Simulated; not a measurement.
CsF:
Space group Fm-3m (No. 225); a = 5.8113 Å, b = 5.8113 Å, c = 5.8113 Å, α = 90.00°, β = 90.00°, γ = 90.00°

| atom | site | symmetry | x | y | z |
|---|---|---|---|---|---|
| Cs | 4a | m-3m | 0.0000 | 0.0000 | 0.0000 |
| F | 4b | m-3m | 0.5000 | 0.5000 | 0.5000 |
(The calculation used a cell of 2 atoms; values per cell refer to that cell.)

Relaxed with LDA.

Q: Decompose the optical modes at the zone centre into irreducible representations, and say which are infrared and Raman allowed.

A: Point group m-3m: Γ_opt = T1u. Infrared: T1u. Raman: none.

Q: Assign frequencies (DFPT, the unnamed program at the LDA level (PAW); without the LO–TO term).

A: T1u 136 cm⁻¹.

Symmetry was held in the LDA relaxation; phonons on a q-mesh show no instability. Scalar-relativistic: spin–orbit coupling is off unless named, which matters more the heavier the elements.

Potentials: the later of the program's two PAW sets.
